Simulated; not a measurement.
An input and the part of its output that reports the observables at the nuclei.

The cell is a Materials Project structure (computed, not necessarily an observed phase), its atoms then relaxed with PBE in this cell.

```yaml
crystal:
  lattice:
    - [3.81369522, 0.0, 0.0]
    - [0.0, 3.81369522, 0.0]
    - [0.0, 0.0, 4.8869133]
  atoms:
    - { symbol: Sn, position: [0.0, 0.5, 0.2392995382] }
    - { symbol: Sn, position: [0.5, 0.0, 0.7607004618] }
    - { symbol: O, position: [0.5, 0.5, 0.0] }
    - { symbol: O, position: [0.0, 0.0, 0.0] }
kpoints:
  mp_grid: { grid: [9, 9, 7] }
scf:
  occupations: { method: fermi_dirac, width: 0.01 }
hamiltonian:
  xc: r2scan
  pseudopotentials: { kind: paw }
output:
  forces: true
  stress: true
  populations: true
  efg:
    quadrupole_moments_barn: { Sn: -0.132, O: -0.02558 }
    contact_densities: true
```

The quadrupole moment typed for Sn is that of the 23.9 keV Mössbauer state of ¹¹⁹Sn; the ground state has I = 1/2 and no quadrupole moment.

```sh
dft run input.yaml --threads 1 --pin off --max-ram 3072MiB --backend cpu --events-out ev --progress --plain --runs-dir out
```

Of the output, the block on the nuclei alone is shown; the set-up, the SCF iterations, energies, forces and stress are cut.

```
--- PAW observables at the nuclei: V_zz in 10²¹ V/m², potentials from the cell's mean, atoms counted from 1 ---
  atom   1  Sn V_zz =   -18.959726   η = 0.0000   by run symmetry: allowed   C_q = +60.5146 MHz
            electrostatic potential = -8173.061138 V   contact ρ = 1235634.260883 e/Å³
  atom   2  Sn V_zz =   -18.959726   η = 0.0000   by run symmetry: allowed   C_q = +60.5146 MHz
            electrostatic potential = -8173.061138 V   contact ρ = 1235634.260883 e/Å³
  atom   3  O  V_zz =    +0.537550   η = 0.0000   by run symmetry: allowed   C_q = -0.3325 MHz
            electrostatic potential = -625.466039 V   contact ρ = 2153.837251 e/Å³
  atom   4  O  V_zz =    +0.537550   η = 0.0000   by run symmetry: allowed   C_q = -0.3325 MHz
            electrostatic potential = -625.466039 V   contact ρ = 2153.837251 e/Å³
```

The run took 33 s of wall time (33 s of CPU time) and 0.54 GiB at its peak, on 1 thread of Arm Neoverse N1 (aarch64; 36 cores open to the job, memory cap 3.0 GiB, no GPU), a shared host with a load of 0.8 a core.

The largest force is 0.5 eV/Å, so the atoms aren't at the calculated equilibrium and relaxing them would move these values. Without spin–orbit coupling (the program notes it for Sn) the gradients can shift by some per cent, and by up to a factor of two, as the program warns. With these PAW files V_zz is typically within 2 to 3 % of all-electron values, but misses above 10 % occur on Sn. With a gap of 0.3 eV on this mesh, small gradients can still move by 0.1 × 10²¹ V/m² or more as the k-mesh gets denser.
